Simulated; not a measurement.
Here is the system:

TiPbO3:
```yaml
crystal:
  lattice:
    - [3.91959, 0.00000, 0.00000]
    - [0.00000, 3.91959, 0.00000]
    - [0.00000, 0.00000, 3.91959]
  atoms:
    - { symbol: Ti, position: [0.50000, 0.50000, 0.50000] }
    - { symbol: Pb, position: [0.00000, 0.00000, 0.00000] }
    - { symbol: O, position: [0.50000, 0.00000, 0.50000] }
    - { symbol: O, position: [0.00000, 0.50000, 0.50000] }
    - { symbol: O, position: [0.50000, 0.50000, 0.00000] }
```

This is the PBEsol-relaxed structure.

All from the unnamed program at the PBEsol level (PAW), unless another level is named. Give the electronic dielectric constant ε∞ (DFPT).

8.59.

Predict the Born charges (a third of the trace).

Ti +7.22, Pb +3.90, O -3.70 e.

Space group Pm-3m (cubic perovskite). This is a known high-temperature phase of the composition, computed here at zero pressure and temperature. The PBEsol relaxation kept the symmetry of its start. At this level the phase is dynamically unstable (imaginary phonons). No spin polarisation was allowed. Scalar-relativistic: spin–orbit coupling is off unless named, which matters more the heavier the elements.

Potentials: the earlier of the program's two PAW sets. The files were generated under PBE; for other functionals the program regenerates the frozen cores, and for LDA and PBEsol the local potential too.
